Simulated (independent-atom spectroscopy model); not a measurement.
Model calculation of the refractive index n = 1 − δ + i β from Henke atomic scattering factors, independent atoms; the tables cover 30 eV to 30 keV.

The intended calculation: PrMgIn, density 5.598 g/cm³, photon energy 4510.8 eV.

Question: This was typed. What does the program do?

```yaml
formula: PrMgIn
density: 5.598   # g/cm3
photon_energy: 100000   # eV
```

Answer: It refuses the input: photon energy outside the tables. The typed 100000 eV is above 30 keV. The sound input gives δ = 4.472e-05 and β = 7.690e-06.
